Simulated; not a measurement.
Unnamed-code input:

Unnamed-code input:
```yaml
crystal:
  lattice:
    - [3.1361937848, 0.0, 0.0]
    - [-1.5680968924, 2.7160234888, 0.0]
    - [0.0, 0.0, 3.4799072516]
  atoms:
    - { symbol: Hf, position: [0.0, 0.0, 0.0] }
    - { symbol: B, position: [0.3333333333, 0.6666666667, 0.5] }
    - { symbol: B, position: [0.6666666667, 0.3333333333, 0.5] }
kpoints:
  mp_grid: { grid: [15, 15, 12] }
hamiltonian:
  xc: r2scan
  pseudopotentials: { kind: paw }
scf:
  occupations: { method: gaussian, width: 0.05 }
relax:
  f_tol: 0.01
  max_steps: 60
  cell: { stress_tol: 0.03 }
output: { eigenvalues: true }
```

Output (shortened):

```
Relaxation: its limit of steps is 60 (relax.max_steps)
Pseudopotentials: kind: paw
Pseudopotential: Hf, paw, valence charge 26
Pseudopotential: B, paw, valence charge 3
Functional definition: r2SCAN
Crystal: 3 atoms, lattice volume = 29.642 Å³
Basis set: ecut = 500 eV, 769 PW (Γ), exchange–correlation on 96×96×108 points (64 copies of the dense FFT grid, shifted against one another)
Bands: 20, of which v1, the nominal top of the filled ones, is band 16 counted from 1 (15 counted from 0)
Symmetry: 24 space group operations
Space group: P6/mmm (ITA 191), of the structure as read, at distance tolerance 3.1e-5 Å
k-points: 189 of 2700
PAW frozen core: Hf, regenerated for the run's functional
PAW frozen core: B, regenerated for the run's functional
Initial wavefunctions: pseudopotential atomic-orbital guess
Eigensolver: davidson
Functional: x = r2scan, c = r2scan; τ floored in thin density (d = 2e-4 eV/Å³)
SCF iter   1: F=—  HF=-16049.326215 eV  |F-HF|=—  |Δ(HF+E_count)|=         —  Δρ=8.38e-3  dr2=2.39e-2  dr2_τ=2.59e-1  ethr=1.77e-3  ⟨swp⟩=5.2  Hψ=15253  notcnv=0
all-band conjugate gradients solve this SCF's bands
preconditioner: auto → none
SCF iter   2: F=—  HF=-16049.384936 eV  |F-HF|=—  |Δ(HF+E_count)|=   5.87e-2  Δρ=5.17e-3  dr2=1.09e-2  dr2_τ=2.30e-3  ethr=7.48e-5  ⟨swp⟩=2.0  Hψ=9071  notcnv=0  defer=7
SCF iter   3: F=—  HF=-16049.380520 eV  |F-HF|=—  |Δ(HF+E_count)|=   4.42e-3  Δρ=2.53e-3  dr2=9.19e-4  dr2_τ=4.87e-5  ethr=3.42e-5  ⟨swp⟩=2.0  Hψ=7451  notcnv=0  defer=7
SCF iter   4: F=—  HF=-16049.380810 eV  |F-HF|=—  |Δ(HF+E_count)|=   2.90e-4  Δρ=5.47e-4  dr2=4.79e-5  dr2_τ=5.43e-6  ethr=2.87e-6  ⟨swp⟩=2.0  Hψ=6607  notcnv=0  defer=7
SCF iter   5: F=—  HF=-16049.380829 eV  |F-HF|=—  |Δ(HF+E_count)|=   1.93e-5  Δρ=7.15e-5  dr2=8.25e-7  dr2_τ=2.74e-8  ethr=1.50e-7  ⟨swp⟩=2.0  Hψ=6498  notcnv=0  defer=7
SCF iter   6: F=-16049.380829 eV  HF=-16049.380829 eV  |F-HF|=1.69e-8  |Δ(HF+E_count)|=   6.39e-7  Δρ=1.09e-5  dr2=2.49e-8  dr2_τ=1.00e-9  ethr=3.13e-10  ⟨swp⟩=5.9  Hψ=17759  notcnv=0
SCF 1 converged in 6 iterations: F = -16049.380829 eV  dr2 = 2.49e-8
relax step   1: F+E_penalty+E_count = -16049.38082943 eV  Δ(F+E_penalty+E_count) = +0.000e0 eV  max|allowed force component| = 3.084e-16 eV/Å  Δτ_max = 0.0000 Å  P = +0.003 GPa  Ω = 29.642 Å³  (6 SCF iters, dr2 threshold 1.00e-7 eV, accepted)
density extrapolation: transplant  |δρ|_rms = 4.316e-2 e/Å³  SAD shift = 9.856e-4 e/Å³
Crystal: 3 atoms, lattice volume = 29.647 Å³
Initial density: handed on by an earlier stage of this run
Initial wavefunctions: those handed on with the density
iter 1 solved again at ethr=3.32e-9 eV; its pass at ethr=3.10e-3 eV (dr2=1.06e-6 eV) is discarded
SCF iter   1: F=—  HF=-16049.380827 eV  |F-HF|=—  |Δ(HF+E_count)|=         —  Δρ=6.41e-5  dr2=1.12e-6  dr2_τ=3.88e-6  ethr=3.32e-9  ⟨swp⟩=2.2  Hψ=20651  notcnv=0
preconditioner: auto → none
SCF iter   2: F=—  HF=-16049.380829 eV  |F-HF|=—  |Δ(HF+E_count)|=   2.51e-6  Δρ=2.08e-5  dr2=7.68e-8  dr2_τ=1.13e-8  ethr=3.32e-9  ⟨swp⟩=2.0  Hψ=6728  notcnv=0
SCF iter   3: F=—  HF=-16049.380829 eV  |F-HF|=—  |Δ(HF+E_count)|=   3.74e-8  Δρ=9.40e-6  dr2=2.00e-8  dr2_τ=2.94e-9  ethr=5.84e-11  ⟨swp⟩=4.8  Hψ=14711  notcnv=0
SCF iter   4: F=-16049.380829 eV  HF=-16049.380829 eV  |F-HF|=1.42e-9  |Δ(HF+E_count)|=  5.28e-11  Δρ=3.90e-6  dr2=2.17e-9  dr2_τ=1.08e-10  ethr=5.84e-11  ⟨swp⟩=4.0  Hψ=13359  notcnv=0
SCF 2 converged in 4 iterations: F = -16049.380829 eV  dr2 = 2.17e-9
relax step   2: F+E_penalty+E_count = -16049.38082938 eV  Δ(F+E_penalty+E_count) = +5.124e-8 eV  max|allowed force component| = 2.745e-16 eV/Å  Δτ_max = 0.0000 Å  P = -0.028 GPa  Ω = 29.647 Å³  energy of the carried Pulay correction = -1.515e-6 eV  (4 SCF iters, dr2 threshold 1.87e-8 eV, accepted)
density extrapolation: transplant  |δρ|_rms = 4.317e-2 e/Å³  SAD shift = 4.084e-4 e/Å³
Crystal: 3 atoms, lattice volume = 29.644 Å³
iter 1 solved again at ethr=2.92e-10 eV; its pass at ethr=3.10e-3 eV (dr2=9.33e-8 eV) is discarded
SCF iter   1: F=—  HF=-16049.380831 eV  |F-HF|=—  |Δ(HF+E_count)|=         —  Δρ=1.96e-5  dr2=1.01e-7  dr2_τ=6.74e-7  ethr=2.92e-10  ⟨swp⟩=2.7  Hψ=20906  notcnv=0
preconditioner: auto → none
SCF iter   2: F=-16049.380831 eV  HF=-16049.380831 eV  |F-HF|=2.31e-10  |Δ(HF+E_count)|=   5.20e-7  Δρ=5.58e-6  dr2=5.61e-9  dr2_τ=1.31e-9  ethr=4.26e-11  ⟨swp⟩=3.1  Hψ=17060  notcnv=0
SCF 3 converged in 2 iterations: F = -16049.380831 eV  dr2 = 5.61e-9
relax step   3: F+E_penalty+E_count = -16049.38083132 eV  Δ(F+E_penalty+E_count) = -1.943e-6 eV  max|allowed force component| = 1.388e-16 eV/Å  Δτ_max = 0.0000 Å  P = -0.005 GPa  Ω = 29.644 Å³  energy of the carried Pulay correction = -7.102e-7 eV  (2 SCF iters, dr2 threshold 1.36e-8 eV, accepted)
Crystal: 3 atoms, lattice volume = 29.644 Å³
Initial wavefunctions: pseudopotential atomic-orbital guess (no wavefunctions were taken with the density)
iter 1 solved again at ethr=6.65e-9 eV; its pass at ethr=3.10e-3 eV (dr2=2.13e-6 eV) is discarded
SCF iter   1: F=—  HF=-16049.380832 eV  |F-HF|=—  |Δ(HF+E_count)|=         —  Δρ=5.55e-6  dr2=5.56e-9  dr2_τ=1.31e-9  ethr=6.65e-9  ⟨swp⟩=4.0  Hψ=27318  notcnv=0
preconditioner: auto → none
SCF iter   2: F=—  HF=-16049.380832 eV  |F-HF|=—  |Δ(HF+E_count)|=   3.10e-9  Δρ=2.75e-6  dr2=1.05e-9  dr2_τ=1.58e-10  ethr=1.74e-11  ⟨swp⟩=2.0  Hψ=6800  notcnv=0
SCF iter   3: F=—  HF=-16049.380832 eV  |F-HF|=—  |Δ(HF+E_count)|=  3.53e-10  Δρ=1.28e-6  dr2=2.41e-10  dr2_τ=2.62e-11  ethr=3.28e-12  ⟨swp⟩=2.0  Hψ=6040  notcnv=0
SCF iter   4: F=-16049.380832 eV  HF=-16049.380832 eV  |F-HF|=1.46e-11  |Δ(HF+E_count)|=  1.22e-10  Δρ=2.34e-7  dr2=8.11e-12  dr2_τ=8.27e-13  ethr=1.00e-12  ⟨swp⟩=4.0  Hψ=20247  notcnv=0
SCF 4 converged in 4 iterations: F = -16049.380832 eV  dr2 = 8.11e-12
relax step   4: F+E_penalty+E_count = -16049.38083180 eV  Δ(F+E_penalty+E_count) = -4.792e-7 eV  max|allowed force component| = 1.388e-16 eV/Å  Δτ_max = 0.0000 Å  P = -0.005 GPa  Ω = 29.644 Å³  stress off target by 6.11e-3 GPa  SCF on the basis re-selected at this cell (its energy is not comparable with the rows above)  (4 SCF iters)
basis re-selected at this cell: Δ(F+E_penalty+E_count) = -4.792e-7 eV, ΔP = +0.000 GPa vs the last step
the relaxation is at rest under the 24 symmetry operations that the run kept from its start: a minimum is not shown …
SCF converged after 4 iterations
Stability not checked (too_few_readings)
Free energy (F): -16049.380832 eV
Harris-Foulkes:  -16049.380832 eV  (|F-HF|=1.46e-11)
Internal energy: -16049.380633 eV  (E = F + TS)
E sigma→0 (E₀):  -16049.380732 eV
Entropy (-TS):   -0.000199 eV (-0.066 meV/atom)
Fermi energy:    20.664027 eV
--- Per-component energies (eV) ---
  E_band       = 112.435156
  E_kinetic    = 526.146815
  E_local      = -5273.445608  (includes V_loc(G=0)·N_el)
  E_nonlocal   = -1226.558757
  E_hartree    = 2516.761196
  E_xc         = -348.809733
  E_vxc        = -379.608166  (∫ρ·V_xc dr)
  E_paw        = -7113.027867  (= ΣΔE_a)
  E_vpaw       = 1414.007246  (= ΣTr[D̂ρ^β])
  E_aug_tail   = -0.000004  (compensation charges beyond the density's cutoff)
  E_vtau       = 18.371390  (kinetic-family band-sum trace: ∫τ·v_τ [+ j·A + Jᵃ·Aᵃ] dr)
  E_ewald      = -5130.731312
  E_core_change = 0.284638  (= ΣΔE_core)
  E_smearing   = -0.000199  (= −TS)
  E_closure    = 0.000000  (closes the sum)
  Σ components = -16049.380832   (vs F -16049.380832, Δ=0.00e0)
  [band-id]    e_kinetic+e_local+e_nonlocal+2·e_hartree+e_vxc+e_vpaw+e_augmentation_tail+e_vtau = 112.435307   (vs E_band 112.435156, Δ=1.51e-4)
--- Forces (eV/Å), atoms counted from 1 ---
  atom   1  Hf     0.00000000     0.00000000     0.00000000
  atom   2  B      0.00000000     0.00000000     0.00000000
  atom   3  B      0.00000000     0.00000000     0.00000000
  max |Σ_I F_I| component: 9.25e-18 eV/Å
--- Stress (GPa, compression-positive) ---
       -0.006110       0.000000       0.000000
        0.000000      -0.006110       0.000000
        0.000000       0.000000      -0.003435
  P = ⅓ Tr σ = -0.0052 GPa (-0.052 kbar)
  The stress holds the Pulay correction. Without it, at fixed plane waves, as pw.x and ABINIT print it: P = -0.0354 GPa
  The stress includes an estimate of the error left by incomplete SCF convergence (largest component -0.0002 GPa).
--- Band table (eV; the first three rows and the last of 189) ---
  k-point 0: bands = ["-43.0302", "-11.2487", "-10.7417", "-10.7417", "5.9217", "8.5242", "8.5504", "8.5628", "8.5628", "8.5679", "8.5679", "8.6680", "17.4759", "17.5488", "17.5488", "17.5820", "24.8371", "24.8371", "25.5211", "25.5211"]
  k-point 1: bands = ["-43.0297", "-11.2686", "-10.7403", "-10.7403", "6.0347", "8.5232", "8.5504", "8.5643", "8.5643", "8.5663", "8.5663", "8.6680", "16.3817", "17.6239", "17.6239", "18.6400", "23.9620", "23.9620", "25.2676", "25.2676"]
  k-point 2: bands = ["-43.0283", "-11.3224", "-10.7363", "-10.7363", "6.3613", "8.5211", "8.5503", "8.5619", "8.5619", "8.5684", "8.5684", "8.6680", "15.2125", "17.8455", "17.8455", "19.7235", "22.9222", "22.9222", "24.6028", "24.6028"]
  k-point 188: bands = ["-42.9629", "-11.3207", "-11.2576", "-11.2576", "8.5342", "8.5342", "8.5567", "8.5594", "8.5594", "8.5837", "8.6406", "10.8546", "10.8546", "14.7075", "17.1566", "17.1566", "25.4041", "26.3797", "27.7979", "27.7979"]
  band table: 20 of 20 bands, residual norms ≤ 1.0e-3 eV
--- Relaxed structure (3 steps of the walk, 3 accepted, 1 SCFs on fresh bases) ---
  F+E_penalty+E_count = -16049.38083180 eV   max|allowed force component| = 1.388e-16 eV/Å   (the final SCF, on the basis selected at the relaxed cell)
to start a new deck from the relaxed geometry:
  cell:  # Å, volume = 29.6436 Å³
    - [3.1359125442358353, 0.0, 0.0]
    - [-1.5679562721179177, 2.715779927354525, 0.0]
    - [0.0, 0.0, 3.4807481964900946]
  atoms:
    - { symbol: Hf, position: [0.0, 0.0, 1.8111358157653425e-71] }
    - { symbol: B, position: [0.33333333333333337, 0.6666666666666667, 0.5] }
    - { symbol: B, position: [0.6666666666666667, 0.33333333333333337, 0.5] }
```

Cost: very roughly 40 core-seconds on shared cores.

The cell was relaxed with r²SCAN under the symmetry of its start. The run is not spin-polarised. Spin–orbit coupling is left out wherever it is not named.

Potentials: the later of the program's two PAW sets.

The unnamed code is a plane-wave DFT program.
